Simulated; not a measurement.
Input and command of a plane-wave DFT calculation:

```yaml
crystal:
  lattice:
    - [5.021336, 0.033114, -0.086335]
    - [0.033183, 4.803865, 0.257185]
    - [-0.093578, 0.204394, 6.022576]
  atoms:
    - { symbol: W, position: [0.9032692007, 0.4291738319, 0.5892026071] }
    - { symbol: W, position: [0.8793433621, 0.9746610078, 0.1415500316] }
    - { symbol: W, position: [0.3826285238, 0.5046035606, 0.9446624498] }
    - { symbol: O, position: [0.7705902122, 0.7103577806, 0.3888300602] }
    - { symbol: O, position: [0.6666193585, 0.7608961899, 0.9524424386] }
    - { symbol: O, position: [0.5852461646, 0.3250018714, 0.6981483008] }
    - { symbol: O, position: [0.0569564709, 0.2337804924, 0.9113743169] }
    - { symbol: O, position: [0.0146574611, 0.1928610527, 0.3911247731] }
    - { symbol: O, position: [0.1842693983, 0.6552155444, 0.6732322143] }
    - { symbol: O, position: [0.5751429318, 0.235356277, 0.1288895312] }
    - { symbol: O, position: [0.1792575768, 0.7230387283, 0.1183674715] }
basis:
  ecutwfc: 420
kpoints:
  mp_grid: { grid: [7, 7, 6] }
hamiltonian:
  xc: pbe
scf:
  occupations: { method: gaussian, width: 0.1 }
  n_extra_bands: 8
output:
  forces: true
  stress: true
  eigenvalues: true
  populations: true
  dos:
    method: { smearing: { sigma: 0.1, scheme: gaussian } }
    projected: true
    de: 0.02
  write_density: true
  write_potential: true
  elf: true
  volumetric_format: npy
```

```bash
dft run input.yaml --threads 2 --pin off --max-ram 5120MiB --backend cpu --events-out ev --progress --plain --runs-dir out
```

Processor: Intel(R) Xeon(R) 6975P-C (Granite Rapids), 2 threads, on a host shared with other jobs.

Q: Estimate time, memory and problem size.

A: About 40 s on 2 threads of Intel(R) Xeon(R) 6975P-C (Granite Rapids) (shared host), peak memory 0.94 GiB. It solves 53 bands at 148 k points (the mesh reduced by the symmetry that the task leaves, which can be less than the crystal's) with about 2835 plane waves, in 9 SCF iterations.
